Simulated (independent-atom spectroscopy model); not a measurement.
**X-ray reflectivity of NbN / Si₃N₄ / Ni / SrTiO₃**

Model calculation of the specular X-ray reflectivity by Parratt recursion with Névot-Croce roughness and Henke factors; no beam divergence or background; θ is the grazing angle of incidence, not 2θ. Photon energy 6930.3 eV; layers from the top.

```
 layer  density (g/cm³)  thickness (nm)  roughness of its top (nm)
   NbN             8.29            1.59                       0.53
 Si₃N₄              2.8            31.8                       0.53
    Ni             8.89            3.98                       0.72
SrTiO₃             5.12       substrate                       0.69
```

(θ (°), log₁₀ R): (0.080, -0.01), (0.110, -0.02), (0.140, -0.02), (0.170, -0.03), (0.200, -0.04), (0.230, -0.05), (0.260, -0.06), (0.290, -0.13), (0.320, -0.26), (0.350, -0.17), (0.380, -0.84), (0.410, -0.43), (0.440, -0.50), (0.470, -1.15), (0.500, -1.19), (0.530, -0.78), (0.560, -0.89), (0.590, -1.60), (0.620, -1.77), (0.650, -1.16), (0.680, -1.16), (0.710, -1.64), (0.740, -3.14), (0.770, -1.69), (0.800, -1.46), (0.830, -1.67), (0.860, -2.58), (0.890, -2.60), (0.920, -1.90), (0.950, -1.84), (0.980, -2.20), (1.010, -3.22), (1.040, -2.58), (1.070, -2.21), (1.100, -2.26), (1.130, -2.64), (1.160, -3.05), (1.190, -2.76), (1.220, -2.59), (1.250, -2.65), (1.280, -2.86), (1.310, -3.01), (1.340, -3.02), (1.370, -2.98), (1.400, -2.96), (1.430, -2.98), (1.460, -3.11), (1.490, -3.33), (1.520, -3.36), (1.550, -3.18)

The reflectivity stays below one half from 0.38° on. Away from its ends the grid shows 10 minima deeper than 0.02 in log₁₀ R, and log₁₀ R is -3.2 at 1.55°.
